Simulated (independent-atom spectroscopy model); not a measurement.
Simulated without chemical shifts from Dirac-Slater cross sections, dipole angular factors and TPP-2M paths; analyser transmission is flat. The TPP-2M gap parameter is set to 0, which shortens the paths if the solid is an insulator. Listed are full shells bound by more than 14 eV, with kinetic energy above 150 eV and area above 1 % of the strongest (a doublet is listed only if both partners pass the cuts on binding and kinetic energy, and then whole if its stronger partner passes 1 %); Auger lines and the 2s levels of N, O and F are left out, and shallow levels are bands in real solids. Conditions: photon energy 1253.6 eV, 54.7° between source and analyser; density 3.314 g/cm³.

Problem. Every element of the compound shows at least one peak. Which elements are present, and in what ratio?

```tsv
binding energy (eV)	relative intensity
18.0	11.8
18.3	8.8
31.4	68.7
33.6	53.9
34.8	6.0
36.8	7.9
45.3	3.4
75.6	3.6
200.0	100.0
202.0	51.1
243.5	83.6
255.9	56.6
270.0	91.7
294.6	53.3
297.3	27.3
378.6	37.4
423.6	36.8
490.4	13.2
594.1	10.8
```

In this model the signal per atom, relative to the largest, is 0.199 for the peak at 200.0, 0.319 for the peak at 294.6, 1.00 for the peak at 243.5.

Solution. K₂WCl₆. Assignments: 18.0 Cl 3s, 18.3 K 3p, 31.4 W 4f7/2, 33.6 W 4f5/2, 34.8 K 3s, 36.8 W 5p3/2, 45.3 W 5p1/2, 75.6 W 5s, 200.0 Cl 2p3/2, 202.0 Cl 2p1/2, 243.5 W 4d5/2, 255.9 W 4d3/2, 270.0 Cl 2s, 294.6 K 2p3/2, 297.3 K 2p1/2, 378.6 K 2s, 423.6 W 4p3/2, 490.4 W 4p1/2, 594.1 W 4s. Intensity over signal per atom gives Cl 100.0/0.199 ≈ 500, K 53.3/0.319 ≈ 170, W 83.6/1.00 ≈ 84, in the ratio 6 : 2 : 1.
